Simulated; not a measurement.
## In3SbAs2 and its competing phases

Theory: DFT PBE, scalar-relativistic, plane waves, PAW. Settings: cutoff 420 eV, Γ-centred meshes spaced at most about 0.3 Å⁻¹, and about 0.25 Å⁻¹ or finer for metals (2π included), Gaussian smearing. No spin polarisation.

Energies over the elements count from the elements' standard structures at the same level, with no fitted energy shifts.

These are static total energies at zero pressure. Weakly bound directions are ill-defined at this level, which has no dispersion term (In3SbAs2 P4/nmm). These runs have no spin–orbit coupling, which can matter for Sb. The reference form of As is held partly by dispersion forces, which this level lacks.

The competitors are the elements and 9 reference phases of this chemical system (from databases or known types, among them In2Sb, In2SbAs, In3As, In3Sb, In5Sb3, InAs, InSb, InSb3), relaxed at the same level; other known phases may be missing.

The candidate was reached from: As/Sb ordered on a cell of InSb, changed on relaxing.

Space group P4/nmm:1 (No. 129). a = 5.534 Å, b = 5.534 Å, c = 10.292 Å, α = 90.00°, β = 90.00°, γ = 90.00°
| atom | site | symmetry | x | y | z |
| --- | --- | --- | --- | --- | --- |
| In | 4f | 2mm. | 0.0000 | 0.0000 | 0.6815 |
| In | 2a | -4m2 | 0.0000 | 0.0000 | 0.0000 |
| Sb | 2c | 4mm | 0.5000 | 0.0000 | 0.5585 |
| As | 2c | 4mm | 0.5000 | 0.0000 | 0.9623 |
| As | 2c | 4mm | 0.5000 | 0.0000 | 0.2102 |

**Question.** Into what would it decompose?

**Answer.** Its formation energy is 0.008 eV/atom. The lowest competing mixture at this composition is this:

| phase | space group | source | share of atoms | ΔE_f (eV/atom) |
| --- | --- | --- | --- | --- |
| InAs | F-43m (No. 216) | COD | 0.6667 | -0.244 |
| InSb | F-43m (No. 216) | COD | 0.3333 | -0.128 |

The mixture lies at -0.205 eV/atom, and the candidate lies 0.21 eV/atom above it. The candidate matches no cell in the subsets of the Crystallography Open Database and the Materials Project at hand. A phase this far over the hull is unlikely to be made. It holds As–As pairs (shortest 2.55 Å).
